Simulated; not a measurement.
# One structure type, several compounds

All numbers below come from DFT, r2SCAN, all-electron LAPW, scalar-relativistic.

All compounds have space group I4/mmm with 1 atom in the primitive cell. V0, B0 and B0′ come from third-order Birch–Murnaghan fits to pressures at five volumes, with shape and internal coordinates held; prototypes and MP cells needn't be known phases. No run is spin-polarised.

Spin–orbit coupling is left out, though it moves levels of the heavy atoms by tenths of an eV or more.

Cu: Cu 2a (0.000 0.000 0.000); shape as in a = 2.89 Å, b = 2.89 Å, c = 2.75 Å, α = 90.00°, β = 90.00°, γ = 90.00°; MP-relaxed cell mp-998890; 18×18×18 mesh, smearing 0.05 eV; no spin
Rb: Rb 2a (0.000 0.000 0.000); shape as in a = 5.91 Å, b = 5.91 Å, c = 5.46 Å, α = 90.00°, β = 90.00°, γ = 90.00°; MP-relaxed cell mp-639755; 10×10×10 mesh, smearing 0.08 eV; no spin
In: In 2a (0.000 0.000 0.000); shape as in a = 3.26 Å, b = 3.26 Å, c = 4.99 Å, α = 90.00°, β = 90.00°, γ = 90.00°; MP-relaxed cell mp-1055994; 14×14×14 mesh, smearing 0.03 eV; no spin

```csv
compound,V0 (Å³/atom),B0 (GPa),B0′
Cu,?,160,5.1
Rb,?,3,3.7
In,?,43,5.2
```

(1) What belongs in the row "Cu", column "V0 (Å³/atom)"?

(2) What belongs in the row "Rb", column "V0 (Å³/atom)"?

(3) Fill in "V0 (Å³/atom)" for the row "In".

## Answers

(1) 11.47.

(2) 95.15.

(3) 26.25.

Cost: 15 timed runs behind this took 6.5 to 54 s of wall time each (median 20 s), on one thread of various AMD EPYC, Arm Neoverse and Intel Xeon processors. Launch command: `dft run input.yaml --threads 1 --pin off --max-ram 2048MiB --backend cpu --events-out ev --progress --plain --runs-dir out`. The hosts were shared with other jobs. The program was a development build.
